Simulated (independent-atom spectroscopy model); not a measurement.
**Sm₅Tl₃: calculated X-ray and electron spectroscopy data**

Density 9.273 g/cm³ (from a DFT-relaxed cell); formula mass 1360 g/mol; mass fractions Sm 55.1 %, Tl 44.9 %.

**X-ray fluorescence.** Calculated with the Sherman equation for a thick sample under monochromatic light: primary fluorescence only, ideal detector. Only a fixed set of main lines is modelled (Kα, Kβ; from Sc Lℓ, Lη, Lα, Lβ1-4,6,15, Lγ1-3; from Gd Mα and Mβ, which are rough), and Siegbahn partners within 80 eV are merged at their weighted mean. Lines under 1 keV or 0.3 % are left out.

Conditions: 15 keV photons, incidence 45°, take-off 45° from the surface.

| energy (keV) | assignment | relative intensity | depth (μm) |
| --- | --- | --- | --- |
| 2.270 | Tl Mα1,2 | 2.7 | 0.42 |
| 2.362 | Tl Mβ | 1.8 | 0.46 |
| 4.993 | Sm Lℓ | 0.62 | 1.2 |
| 5.633 | Sm Lα1,2 | 19.3 | 1.6 |
| 6.196 | Sm Lβ4 | 2.2 | 1.9 |
| 6.206 | Sm Lβ1 | 13.8 | 1.9 |
| 6.317 | Sm Lβ3 | 3.4 | 1.9 |
| 6.587 | Sm Lβ2,15 | 4.3 | 2.1 |
| 7.183 | Sm Lγ1 | 2.2 | 1.7 |
| 7.482 | Sm Lγ2,3 | 1.1 | 1.6 |
| 8.953 | Tl Lℓ | 4.6 | 2.1 |
| 10.172 | Tl Lα2 | 11.2 | 2.5 |
| 10.268 | Tl Lα1 | 100.0 | 2.6 |
| 10.994 | Tl Lη | 2.2 | 2.9 |
| 11.812 | Tl Lβ6 | 1.7 | 3.2 |
| 12.213 | Tl Lβ1 | 92.4 | 3.3 |
| 12.269 | Tl Lβ2,15 | 27.4 | 3.3 |
| 14.291 | Tl Lγ1 | 19.2 | 3.4 |

The depth is the 1/e sampling depth of each line in this geometry.

**Electron mean free paths.** Computed with TPP-2M (inelastic) and free-atom Dirac partial waves (elastic, transport); the effective attenuation length for overlayers is L = λ(1 − 0.738 ω) with albedo ω = λ/(λ + λ_tr). The TPP-2M gap parameter is set to 0, which shortens the paths if the solid is an insulator. Both formulas are extrapolated above 2 keV.

TPP-2M valence count per formula unit: 54; free-electron plasmon energy 17.4 eV.

| energy (eV) | inelastic λ (nm) | elastic (nm) | transport (nm) | albedo | attenuation length (nm) |
| --- | --- | --- | --- | --- | --- |
| 200 | 0.692 | 0.398 | 2.22 | 0.238 | 0.571 |
| 560 | 1.31 | 0.706 | 2.91 | 0.310 | 1.01 |
| 700 | 1.53 | 0.792 | 3.34 | 0.314 | 1.18 |
| 1000 | 1.99 | 0.947 | 4.49 | 0.307 | 1.54 |
| 1400 | 2.57 | 1.12 | 6.29 | 0.290 | 2.02 |
| 3000 | 4.68 | 1.67 | 15.3 | 0.235 | 3.87 |
| 5000 | 7.10 | 2.21 | 29.9 | 0.192 | 6.09 |
| 10000 | 12.7 | 3.30 | 79.4 | 0.137 | 11.4 |

**X-ray optical constants.** Computed refractive index n = 1 − δ + iβ (Henke tables, independent atoms, no near-edge structure). The attenuation length counts photoabsorption alone, and no critical angle is given where β exceeds 0.3 δ.

```
hν (eV)          δ          β  attenuation length (μm)  critical angle (°)
  183.3  1.530e-02  8.765e-03                   0.0614                   –
    277  5.955e-03  4.089e-03                   0.0871                   –
    338  4.304e-03  3.328e-03                   0.0877                   –
  524.9  2.460e-03  1.559e-03                    0.121                   –
    546  2.327e-03  1.429e-03                    0.126                   –
 2293.2  2.209e-04  6.973e-05                    0.617                   –
 6403.8  3.391e-05  3.958e-06                     3.89               0.472
 8047.8  2.238e-05  3.969e-06                     3.09               0.383
   9660  1.604e-05  2.086e-06                     4.90               0.325
12398.4  9.611e-06  8.464e-07                     9.40               0.251
```

The total electron density is 2.26 per Å³.
